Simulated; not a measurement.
MoS2:
```yaml
crystal:
  lattice:
    - [1.57657, 0.91023, 5.99887]
    - [-1.57657, 0.91023, 5.99887]
    - [0.00000, -1.82047, 5.99887]
  atoms:
    - { symbol: Mo, position: [0.99976, 0.99976, 0.99976] }
    - { symbol: S, position: [0.42001, 0.42001, 0.42001] }
    - { symbol: S, position: [0.24625, 0.24625, 0.24625] }
```

Relaxed with PBE+D3(BJ). Special points in fractions of this cell's reciprocal vectors: Γ (0.000, 0.000, 0.000); T (0.500, 0.500, 0.500); H2 (0.818, 0.182, 0.500); H0 (0.500, -0.182, 0.182); L (0.500, 0.000, 0.000); S0 (0.341, -0.341, 0.000); S2 (0.659, 0.000, 0.341); F (0.500, 0.000, 0.500).

Question: List the band energies nearest the valence-band maximum at these points for PBE+D3(BJ) (plane waves, PAW).

Answer: In eV from the valence-band maximum; about four levels below and three above (degenerate sets whole), none deeper than 8.9 eV; points with the same levels are listed once.

```
k                          below                above
--  ----------------------------  -------------------
Γ        -2.30 -2.30 -1.35 -1.09  1.94 1.94 2.36 2.36
T   -3.41 -3.41 -2.25 -2.25 0.00  2.08 2.08 2.17 2.17
H2       -4.46 -3.90 -2.88 -0.81       1.01 2.13 2.94
L        -4.04 -2.41 -1.61 -1.57       1.58 1.95 3.27
S0       -4.47 -3.79 -2.96 -0.80       0.98 2.14 2.91
F        -3.93 -3.10 -1.89 -1.37       1.52 2.10 2.90
```

Space group R3m. Symmetry was held in the PBE+D3(BJ) relaxation. The run is not spin-polarised. Scalar-relativistic: spin–orbit coupling is off unless named, which matters more the heavier the elements.

Potentials: the earlier of the program's two PAW sets.
